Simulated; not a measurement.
Te₂Pt (P-3m1), relaxed and computed with several functionals (plane waves, PAW).

| functional | a (Å) | c (Å) | V (Å³/atom) | ΔH_f (eV/atom) |
|---|---|---|---|---|
| PBE | 4.088 | 5.394 | 26.02 | -0.39 |
| PBE+D3(BJ) | (withheld) | (withheld) | (withheld) | (withheld) |
| LDA | 4.020 | 5.091 | 23.75 | -0.42 |

Problem. Fill in the missing entries.

Solution. 
- PBE+D3(BJ), a (Å): 4.053
- PBE+D3(BJ), c (Å): 5.089
- PBE+D3(BJ), V (Å³/atom): 24.14
- PBE+D3(BJ), ΔH_f (eV/atom): -0.39

Weakly bound layers, chains or molecules computed without a dispersion correction, so cells and soft constants are ill determined: Te2Pt, P-3m1 (Te on 2d, Pt on 1a) with PBE; Te2Pt, P-3m1 (Te on 2d, Pt on 1a) with LDA. All cells were relaxed under the symmetry of their starts (and spin orders); stability against distortions was not tested throughout. Rows with no word on spin ran without spin polarisation. Scalar-relativistic: spin–orbit coupling is off unless named, which matters more the heavier the elements.

Potentials: the later of the program's two PAW sets.

The program is a plane-wave DFT code.

Formation energies count from the lowest solids of the elements computed at the same level, not from gases.
